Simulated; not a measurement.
# RbCoO₂: start and end of a relaxation

The cell of RbCoO₂ is invented: perovskite family, infinite layers (P4/mmm, No. 123) (A site Rb; B site Co; X site O). The dimensions are guesses.

start.cif

```cif
data_structure
_symmetry_space_group_name_H-M 'P 1'
_symmetry_Int_Tables_number 1
_cell_length_a 3.9600
_cell_length_b 3.9600
_cell_length_c 4.7030
_cell_angle_alpha 90.000
_cell_angle_beta 90.000
_cell_angle_gamma 90.000
_cell_volume 73.75
loop_
_atom_site_label
_atom_site_type_symbol
_atom_site_fract_x
_atom_site_fract_y
_atom_site_fract_z
_atom_site_occupancy
Rb1 Rb 0.50000 0.50000 0.50000 1
Co1 Co 0.00000 0.00000 0.00000 1
O1 O 0.50000 0.00000 0.00000 1
O2 O 0.00000 0.50000 0.00000 1
```

The calculation used DFT PBE, scalar-relativistic, plane waves, PAW. Cutoff 420 eV, Gaussian smearing, Γ-centred meshes. Cell and atoms relax first on a coarse mesh and then on a finer one. In between, the cell is made exact in the group found at 0.06 Å. In metals the finer mesh still leaves noise of several meV/atom or more. The steps can't lower the symmetry of their start. Collinear spin, starting moments Co 3.0 μB.

end.cif

```cif
data_structure
_symmetry_space_group_name_H-M 'P 1'
_symmetry_Int_Tables_number 1
_cell_length_a 3.6614
_cell_length_b 3.6614
_cell_length_c 4.6904
_cell_angle_alpha 90.000
_cell_angle_beta 90.000
_cell_angle_gamma 90.000
_cell_volume 62.88
loop_
_atom_site_label
_atom_site_type_symbol
_atom_site_fract_x
_atom_site_fract_y
_atom_site_fract_z
_atom_site_occupancy
Rb1 Rb 0.50000 0.50000 0.50000 1
Co1 Co 0.00000 0.00000 0.00000 1
O1 O 0.50000 0.00000 0.00000 1
O2 O 0.00000 0.50000 0.00000 1
```

The symmetry stays P4/mmm (No. 123). The volume per atom shrinks by 14.7 %, from 18.4 to 15.7 Å³. The shortest distance goes from 1.98 Å (Co–O) to 1.83 Å (Co–O). The energy falls by about 0.12 eV/atom (the start's value is from the coarse mesh).

```yaml
Volume_per_atom: 15.72 Å³
Density: 4.66 g/cm³
Formation_energy: −1.01 eV/atom
Gap_on_the_12×12×10_mesh_of_the_4-atom_cell: 0 eV (a metal)
Net_moment_per_atom: 0.58 μB
Moment_by_site: Co 1.6; O 0.3 (×2) μB
```

Energies over the elements count from the elements' standard structures at the same level (O₂ as a molecule), with no fitted energy shifts. A negative formation energy is needed for stability but isn't enough: competing phases decide.

The last run used collinear spin and Gaussian smearing of 0.10 eV. In such compounds of Co a zero gap at this level may well be an artefact, since no Hubbard U is applied. The magnetic state reached may not be the lowest. A structure relaxed within its symmetry needn't be a true minimum. In all, the 4 runs took 7.2 min on 1 thread of Intel(R) Xeon(R) Processor @ 2.50GHz (Skylake/Cascade Lake), with other jobs on the host.
